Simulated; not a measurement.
AcCu3 (AuCu3-type structure)

Computed with an electronic-structure code (plane waves, PAW, 600 eV cutoff): LDA, scalar-relativistic, no spin polarisation, 8×8×8 k-mesh, Gaussian smearing of 0.05 eV; PAW files: the program's generated set soft_2.

```yaml
crystal:
  lattice:
    - [4.24171, 0.00000, 0.00000]
    - [0.00000, 4.24171, 0.00000]
    - [0.00000, 0.00000, 4.24171]
  atoms:
    - { symbol: Ac, position: [0.00000, 0.00000, 0.00000] }
    - { symbol: Cu, position: [0.00000, 0.50000, 0.50000] }
    - { symbol: Cu, position: [0.50000, 0.50000, 0.00000] }
    - { symbol: Cu, position: [0.50000, 0.00000, 0.50000] }
```

This is a trial structure made by placing the elements on a prototype's sites, so it needn't be the stable form.

The cell is relaxed to zero pressure at this level.

The cell has space group Pm-3m (read at 0.01 Å). In it the stress is 0.00, 0.00, 0.00, 0.00, 0.00, 0.00 GPa and the largest force component 0.000 eV/Å. Each change below starts from this cell, without further relaxation. Stress is in GPa, positive in compression, in the order xx, yy, zz, yz, xz, xy; energies are counted from the cell above and are free energies with the smearing's entropy, which match forces and stress in a metal.

Problem. What happens when atom 1 (Ac) is moved by 0.05 Å along z?

Solution. The energy changes by 7.5 meV per cell, and the force on it along the shift is -0.300 eV/Å (−F/u = 5.99 eV/Å²). Stress: 0.03, 0.03, 0.03, 0.00, 0.00, 0.00.
| atom | Fx (eV/Å) | Fy | Fz |
| --- | --- | --- | --- |
| Ac1 | 0.000 | 0.000 | -0.300 |
| Cu2 | 0.000 | 0.000 | 0.178 |
| Cu3 | 0.000 | 0.000 | -0.056 |
| Cu4 | 0.000 | 0.000 | 0.178 |
In a harmonic crystal the energy would rise by −½F·u = ½ × 5.99 × 0.05² eV = 7.5 meV, which matches.

Problem. A single strain component, atoms carried along, gave the stress -2.01, -1.91, -2.01, 0.00, 0.00, 0.00. Which component, and about how large?

Solution. An engineering strain of 3 % in yy; the energy changes by 13.8 meV per cell.

Spin–orbit coupling, which matters for such heavy elements, is left out.

Time and hardware: 3 timed runs behind this (LDA single point; inputs of 4 atoms) needed 20 to 35 s of wall time each, on 4 threads (processor not recorded). The program was a development build.
